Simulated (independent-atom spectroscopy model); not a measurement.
Angle-resolved photoemission from 1.9 nm TiN on Si

Calculated: angle-resolved photoelectron peak ratio of a uniform film on a substrate, with effective attenuation lengths from TPP-2M inelastic mean free paths (nominal band gaps) corrected for elastic scattering by the single-scattering albedo, Dirac-Hartree-Slater cross sections, magic-angle geometry in the dipole approximation. Angles are from the surface normal. Film TiN (5.04 g/cm³) on Si (2.33 g/cm³), photon energy 1486.7 eV, peaks Ti 2p3/2 (film) and Si 2s (substrate).

Attenuation lengths: 1.67 nm for the film peak in the film, 2.09 nm for the substrate peak in the film and 2.75 nm in the substrate.

The ratio is R = R∞·[1 − exp(−d/(L_f cos θ))]/exp(−d/(L_s cos θ)), with L_f and L_s the first two lengths and R∞ = 3.174 the ratio of the bulk signals, which holds the third.

```tsv
emission angle (°)	film/substrate ratio
0	5.36
10	5.48
20	5.87
30	6.64
40	8.06
45	9.20
50	10.9
55	13.4
```
